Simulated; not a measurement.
La2O3 (La2O3 or Ni2Al3 type), relaxed with PBE (plane waves, PAW): a = b = 3.9404 Å, c = 6.1882 Å, α = β = 90.00°, γ = 120.00°.

* **gap (eV)**: 3.83
* **ΔH_f (eV/atom)**: -3.38
* **B₀ by P(V) fit (GPa)**: 108
* **electron conductivity mass (mₑ)**: 1.5

Q: The same phase is relaxed and computed with r²SCAN in the same code. What are the cell and these values now?

A: a = b = 3.9352 Å, c = 6.1263 Å, α = β = 90.00°, γ = 120.00°.

gap (eV): 4.23
ΔH_f (eV/atom): -3.66
B₀ by P(V) fit (GPa): 116
electron conductivity mass (mₑ): 1.3

All cells were relaxed under the symmetry of their starts (and spin orders); stability against distortions was not tested throughout. Scalar-relativistic: spin–orbit coupling is off unless named, which matters more the heavier the elements.

Potentials: the later of the program's two PAW sets.

The program is a plane-wave DFT code.

Formation energies count from the lowest solids of the elements computed at the same level, not from gases.
